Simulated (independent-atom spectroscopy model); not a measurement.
## Y₆Zn₂₃: electron backscattering and penetration

Material: Y₆Zn₂₃, density 6.808 g/cm³ (from a DFT-relaxed cell). Monte Carlo simulation with 6000 electron tracks, free-atom Dirac elastic cross sections and the Joy-Luo stopping power; no straggling, secondaries or channelling.

Input settings:

```yaml
task: "sem"
elements: ["Y", "Zn"]
counts: [6, 23]
density: 6.808   # g/cm^3
beam_energy: [7, 10, 20]   # keV
tilt: 60   # deg
```

Beam tilt 60° from the normal.

| beam (keV) | backscatter coefficient | mean exit energy / beam energy | depth holding 99 % of tracks (nm) | median deposition depth (nm) | radius holding 90 % of exits (nm) |
| --- | --- | --- | --- | --- | --- |
| 7 | 0.51 | 0.77 | 220 | 55 | 140 |
| 10 | 0.51 | 0.78 | 390 | 100 | 240 |
| 20 | 0.52 | 0.79 | 1200 | 320 | 740 |

Run: 0.71 s of CPU time on 1 thread of Intel(R) Xeon(R) Processor @ 2.60GHz (shared host), peak memory 0.87 GiB.
